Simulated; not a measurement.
**How far is this Nb3B from the hull?**

These are results of an electronic-structure code, DFT PBE, scalar-relativistic, plane waves, PAW, not measurements. Settings: cutoff 420 eV, Γ-centred meshes spaced at most about 0.3 Å⁻¹, and about 0.25 Å⁻¹ or finer for metals (2π included), Gaussian smearing. No spin polarisation.

Formation energies are uncorrected and refer to the elements' standard structures at the same level.

All energies are static (0 K, no zero-point motion).

The competitors are the elements and 6 reference phases of this chemical system (from databases or known types: Nb2B3, Nb3B2, Nb3B4, Nb5B6, NbB, NbB2), relaxed at the same level; other known phases may be missing.

The candidate was reached from: MnZn3 type (Pm-3m).

Space group Pm-3m (No. 221). a = 3.927 Å, b = 3.927 Å, c = 3.927 Å, α = 90.00°, β = 90.00°, γ = 90.00°
```tsv
atom	site	symmetry	x	y	z
Nb	3c	4/mm.m	0.0000	0.5000	0.5000
B	1a	m-3m	0.0000	0.0000	0.0000
```

**Question.** Where does it stand against these competitors?

**Answer.** Not stable. Its formation energy is 0.261 eV/atom. The lowest competing mixture at this composition is this:

| phase | space group | source | share of atoms | ΔE_f (eV/atom) |
| --- | --- | --- | --- | --- |
| Nb | - | element | 0.3750 | 0.000 |
| Nb3B2 | P4/mbm (No. 127) | Materials Project | 0.6250 | -0.659 |

The mixture lies at -0.412 eV/atom, and the candidate lies 0.67 eV/atom above it. The candidate matches no cell in the subsets of the Crystallography Open Database and the Materials Project at hand. The margin is far too high for a likely synthesis. It has the Cu3Au (L1_2) type.
